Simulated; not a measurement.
**Matching a coating to a high-index substrate**

Candidates compared on computed values. A quarter-wave layer cancels reflection when its index is the square root of the substrate's.

The yardstick is Si. The reference is the substrate, in air, at normal incidence and 1310 nm. Its own row shows the bare surface.

Computed with a plane-wave PAW program. ε∞: PBE, linear response, mean over directions (which differ by under 30 %); gap: HSE06, on its own or a semilocal cell. Cells of the HSE06 gaps: its own cell for Si, CsI, AgI; the r²SCAN cell for CsCl.

Model: n = √ε∞; thickness = λ/4n; R = ((n_s − n²)/(n_s + n²))², n_s the substrate's index.

```tsv
crystal	ε∞	E_g (eV)	n	quarter wave (nm)	reflectance (%)
Si (diamond type), reference	13.0	1.14	3.606	91	32
CsI (CsCl type)	3.20	4.73	1.789	183	0.35
AgI (wurtzite)	5.05	2.53	2.247	146	2.8
CsCl (CsCl type)	2.74	6.53	1.655	198	1.9
```

Runs started from generated or typed cells of the structure named: Si; CsCl (for some of its values). Spin–orbit coupling is left out unless named; in separate runs it moves the gap by CsI −0.23 eV (r²SCAN), AgI −0.22 eV (r²SCAN), CsCl −0.06 eV (r²SCAN).

Worked for CsCl:

- n = √2.74 = 1.655
- quarter wave: 1310/(4 × 1.655) = 198 nm
- R = 100 × ((3.606 − 1.655²)/(3.606 + 1.655²))² = 1.9 %

By reflectance (lowest first): CsI (0.35 ± 0.72) ≈ CsCl (1.9 ± 1.6) ≈ AgI (2.8 ± 1.9). The ± follows from allowances picked for this note (ε∞ 12 %, 0.075 % on the figure itself), carried to first order and added in quadrature, each row's own inputs moving alone; ≈ joins neighbours closer than their two ± added in quadrature.

The ideal index is √3.606 = 1.90.

ε∞ is the long-wavelength electronic value; dispersion raises indices towards the gap. Anisotropic crystals enter by their mean, and deposited films are often less dense. Where several phases of a formula are at hand, those over 0.1 eV/atom above the lowest were not drawn (by r²SCAN where it compared them, else by the largest value; a layered or molecular lowest phase counts only with a dispersion term); other phases could lie lower still. Crystals of Pb, Bi, Tl or Hg, those whose gap spin–orbit coupling moves by over 0.3 eV, and those of Te, I or Sb with no such test at hand were not drawn. Rows are a sample, mostly of low-index crystals, kept where two or more cut the reflection markedly; agreement with measurement did not enter. Limits of the draw: gap over 0.6 eV, ε∞ under 5.5 but for familiar substrates; for ε, a gap over 0.5 eV at its level, values under 300, no layered crystals; no unfamiliar magnets, and cubic perovskites only if shown or known to be stable. As a rule kept out of such tables: 4f compounds, open-shell compounds run without a Hubbard term, cells found unstable in the tests at hand, cells close to a higher symmetry, and runs set to a pressure or over 12 % in volume from the crystal's fullest run.
